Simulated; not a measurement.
An input:

Input:
```yaml
crystal:
  lattice:
    - [4.1461602523, 0.0, 0.0]
    - [-2.0730801262, 3.5906801067, 0.0]
    - [0.0, 0.0, 5.4310334058]
  atoms:
    - { symbol: Sb, position: [0.6666666667, 0.3333333333, 0.75] }
    - { symbol: Sb, position: [0.3333333333, 0.6666666667, 0.25] }
    - { symbol: Pt, position: [0.0, 0.0, 0.5] }
    - { symbol: Pt, position: [0.0, 0.0, 0.0] }
kpoints:
  mp_grid: { grid: [11, 11, 8] }
  band_path:
    path:
      - [[0.0, 0.0, 0.0], [0.5, 0.0, 0.0], [0.3333333333, 0.3333333333, 0.0], [0.0, 0.0, 0.0], [0.0, 0.0, 0.5], [0.5, 0.0, 0.5], [0.3333333333, 0.3333333333, 0.5], [0.0, 0.0, 0.5]]  # Γ-M-K-Γ-A-L-H-A
      - [[0.5, 0.0, 0.5], [0.5, 0.0, 0.0]]  # L-M
      - [[0.3333333333, 0.3333333333, 0.5], [0.3333333333, 0.3333333333, 0.0]]  # H-K
    npoints: 12
basis: { xc_grid: 2 }
hamiltonian:
  xc: lda
  pseudopotentials: { kind: paw }
scf:
  n_extra_bands: 8
  convergence: { dr2_threshold: 0.0000000001 }
  occupations: { method: gaussian, width: 0.05 }
checkpoint: { write: metal.run }
output:
  forces: true
  stress: true
  eigenvalues: true
  cutoff_correction: 700 eV
  dos:
    e_range: [-15.0, 12.0]
    de: 0.05
    nscf_kmesh: { grid: [17, 17, 12] }
    projected: { site_lists: { cell: [Pt, Sb] } }
```

Question: How many symmetry operations and irreducible k-points will the run report?

Answer: 24 operations, 80 of 968 k-points.

Question: With a cutoff of 420 eV, how many plane waves at Γ?

Answer: 1573.

It took roughly 70 core-seconds on shared server cores.

Space group P6_3/mmc (NiAs type). The first step of the workflow began from a Materials Project structure, measured or hypothetical; the Crystallography Open Database files this formula in space group No. 194, but the cells were not matched. Its standing as an ambient phase is unchecked. Symmetry was held in the LDA relaxation; of distortions, only those at the zone centre were tested. The run is not spin-polarised. Spin–orbit coupling is left out wherever it is not named.

Potentials: the later of the program's two PAW sets.

The program is a plane-wave DFT code.
